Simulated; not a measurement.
Property card for two-dimensional VP$_{4}$Si$_{2}$

VP4Si2:
```yaml
crystal:
  lattice:
    - [3.47080, 0.00000, 0.00000]
    - [-1.73540, 3.00580, 0.00000]
    - [0.00000, 0.00000, 45.00000]
  atoms:
    - { symbol: P, position: [0.33333, 0.66667, 0.39820] }
    - { symbol: Si, position: [0.66667, 0.33333, 0.42043] }
    - { symbol: P, position: [0.66667, 0.33333, 0.46997] }
    - { symbol: V, position: [0.00000, 0.00000, 0.50000] }
    - { symbol: P, position: [0.66667, 0.33333, 0.53003] }
    - { symbol: Si, position: [0.66667, 0.33333, 0.57957] }
    - { symbol: P, position: [0.33333, 0.66667, 0.60180] }
```
The run is spin-polarised; directions of the spins, atom by atom: 0 0 0 ↑ 0 0 0.
The layer is periodic in x and y and isolated along z.

Method: the unnamed program at the r²SCAN+D4 level (PAW). Lattice and atoms are relaxed at this level; other levels are named.

**Structure**

- In-plane lattice = a = 3.471 Å
- Distance between the outermost nuclei = 9.16 Å

**Electronic structure**

- Band gap = 0.22 eV (direct)
- Valence-band maximum = at K
- Conduction-band minimum = at K
- Ionisation potential (Kohn–Sham) = 5.56 eV
- Electron affinity (Kohn–Sham) = 5.34 eV
- Electron effective mass, in the valley at K = 0.28 mₑ
- Hole effective mass, in the valley at K = 0.29 mₑ

**Magnetism**

* **Magnetic order**: ferromagnetic
* **Net moment**: 0.14 μB per atom

**Charges**

Bader charges: P -1.58 to -1.21, Si +2.13, V +1.31 e

Space group P-6m2 (MA2Z4 (prismatic core, outer Z over the empty site)-type). The layer was typed in or built on a layer type; whether it exists free-standing was not checked. The r²SCAN+D4 relaxation kept the symmetry of its start; its stability against distortions is not shown here. Magnetic state: ferromagnetic, chosen from 2 collinear starts compared on coarse meshes (ties went to the first, and starts can fall back to one state), not a proven ground state. Other orbital occupations within this spin state were not tried.

Potentials: the later of the program's two PAW sets.
